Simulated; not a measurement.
Level of theory: DFT PBE, scalar-relativistic, plane waves, PAW.

Cutoff 420 eV; k points 14×14×6 on the computed 2-atom cell (Γ-centred); Gaussian smearing, width 0.10 eV; no spin polarisation.

```xyz
2
Lattice="3.0969 -0.0030 -0.0056 -1.5510 2.6799 -0.0115 -0.0103 -0.0305 5.7751" Properties=species:S:1:pos:R:3 pbc="T T T"
Cd   -0.0968    0.0947    2.8485
In    1.6392    0.7814    0.0314
```

Task: Is this geometry at equilibrium? 

Result: It isn't. 

Task: Give all forces and the stress.

Result:
| atom | Fx | Fy | Fz |
| --- | --- | --- | --- |
| Cd1 | 0.026 | -0.017 | 0.158 |
| In2 | -0.026 | 0.017 | -0.158 |
Stress (GPa, compression positive):
```
 4.77  0.11  0.12
 0.11  5.09 -0.04
 0.12 -0.04  1.42
```

Cost: the PBE single point behind this (2 atoms in its input) needed 20 s of wall time on one thread (processor not recorded). The program was a development build.
